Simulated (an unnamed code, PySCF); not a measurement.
# BrZn+ (SMILES [Zn+][Br]): values from several kinds of calculation

**Molecular properties.** Highest occupied level: -14.08 eV (B3LYP/def2-TZVPD, PySCF) [1]. Highest occupied level: -15.60 eV (CAM-B3LYP/def2-TZVPD, PySCF) [1]. Highest occupied level: -15.41 eV (M06-2X/def2-TZVPD, PySCF) [1]. Highest occupied level: -13.15 eV (PBE/def2-TZVPD, PySCF) [1]. Mean static polarisability: 38.5 bohr³ (B3LYP/def2-TZVPD, PySCF) [1]. Mean static polarisability: 37.8 bohr³ (CAM-B3LYP/def2-TZVPD, PySCF) [1]. Mean static polarisability: 37.9 bohr³ (M06-2X/def2-TZVPD, PySCF) [1]. Mean static polarisability: 38.9 bohr³ (PBE/def2-TZVPD, PySCF) [1]. Orbital gap: 2.90 eV (B3LYP/def2-TZVPD, PySCF) [1]. Orbital gap: 5.65 eV (CAM-B3LYP/def2-TZVPD, PySCF) [1]. Orbital gap: 5.29 eV (M06-2X/def2-TZVPD, PySCF) [1]. Orbital gap: 1.45 eV (PBE/def2-TZVPD, PySCF) [1]. Vertical electron affinity (to the doublet; negative means unbound): 8.56 eV (RI-MP2/CBS(def2-TZVPPD,def2-QZVPPD)+[CCSD(T)-MP2]/def2-TZVPPD, the unnamed code) [2]. Vertical ionisation energy (to the doublet): 16.73 eV (CCSD(T)/CBS(def2-TZVPPD,def2-QZVPPD), the unnamed code) [2].

[1] gas phase, geometry PBE0-D3(BJ)/def2-TZVP. [2] geometry B3LYP-D3(BJ)/def2-TZVP (unnamed code). Frozen core, no spin-orbit coupling.

Each value carries the errors of the level beside it; levels differ from row to row.
